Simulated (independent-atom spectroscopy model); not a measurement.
Rb₂Ba₈LiSb₆O₂: calculated X-ray and electron spectroscopy data

Density 4.773 g/cm³ (from a DFT-relaxed cell); formula mass 2040 g/mol; mass fractions Rb 8.4 %, Ba 53.9 %, Li 0.3 %, Sb 35.8 %, O 1.6 %.

**Electron-excited X-ray lines.** Calculated thin-foil intensities (RBEB ionisation, xraylib yields and rates) for an ideal detector. Only a fixed set of main lines is modelled (Kα, Kβ; from Sc Lℓ, Lη, Lα, Lβ1-4,6,15, Lγ1-3; from Gd Mα and Mβ, which are rough), and Siegbahn partners within 80 eV are merged at their weighted mean. Lines under 0.5 % are left out.

Conditions: 200 keV beam, spectrum up to 20 keV.

```
energy (keV)  assignment  relative intensity
       0.525     O Kα1,2                13.9
       1.482       Rb Lℓ                 1.2
       1.694    Rb Lα1,2                28.4
       1.752      Rb Lβ1                12.2
       1.823    Rb Lβ3,4                 1.7
       3.188       Sb Lℓ                 3.2
       3.437       Sb Lη                 1.1
       3.604    Sb Lα1,2                86.4
       3.844      Sb Lβ1                37.8
       3.915    Sb Lβ3,4                14.5
       3.954       Ba Lℓ                 3.9
       3.980      Sb Lβ6                0.67
       4.101   Sb Lβ2,15                10.9
       4.331       Ba Lη                 1.2
       4.349      Sb Lγ1                 4.9
       4.465    Ba Lα1,2               100.0
       4.600    Sb Lγ2,3                 2.9
       4.827      Ba Lβ1                44.6
       4.897    Ba Lβ3,4                17.6
       4.994      Ba Lβ6                0.87
       5.157   Ba Lβ2,15                15.8
       5.531      Ba Lγ1                 7.2
       5.804    Ba Lγ2,3                 4.0
      13.375    Rb Kα1,2                17.6
      14.958    Rb Kβ1,3                 2.7
```

**Photoelectron survey.** Simulated without chemical shifts from Dirac-Slater cross sections, dipole angular factors and TPP-2M paths; analyser transmission is flat. The TPP-2M gap parameter is set to 0, which shortens the paths if the solid is an insulator. Listed are full shells bound by more than 14 eV, with kinetic energy above 150 eV and area above 1 % of the strongest (a doublet is listed only if both partners pass the cuts on binding and kinetic energy, and then whole if its stronger partner passes 1 %); Auger lines and the 2s levels of N, O and F are left out, and shallow levels are bands in real solids.

Conditions: photon energy 1486.7 eV, 90° between source and analyser.

```
binding energy (eV)  assignment  relative intensity
               14.8    Ba 5p3/2                 3.1
               17.0    Ba 5p1/2                 1.6
               30.3       Ba 5s                 1.7
               32.1    Sb 4d5/2                 9.8
               33.3    Sb 4d3/2                 6.9
               89.9    Ba 4d5/2                23.9
               92.6    Ba 4d3/2                16.6
               95.6       Sb 4p                15.9
              112.0    Rb 3d5/2                 4.1
              113.0    Rb 3d3/2                 2.8
              153.2       Sb 4s                 4.8
              178.6    Ba 4p3/2                19.1
              192.0    Ba 4p1/2                 9.3
              239.1    Rb 3p3/2                 6.7
              248.7    Rb 3p1/2                 3.4
              253.5       Ba 4s                 8.0
              326.7       Rb 3s                 3.0
              528.2    Sb 3d5/2                60.8
              532.0        O 1s                 4.2
              537.5    Sb 3d3/2                41.8
              766.4    Sb 3p3/2                32.2
              780.5    Ba 3d5/2               100.0
              795.7    Ba 3d3/2                67.8
              812.7    Sb 3p1/2                14.8
              940.0       Sb 3s                 9.8
             1063.0    Ba 3p3/2                34.1
             1137.0    Ba 3p1/2                13.6
             1293.0       Ba 3s                 7.5
```
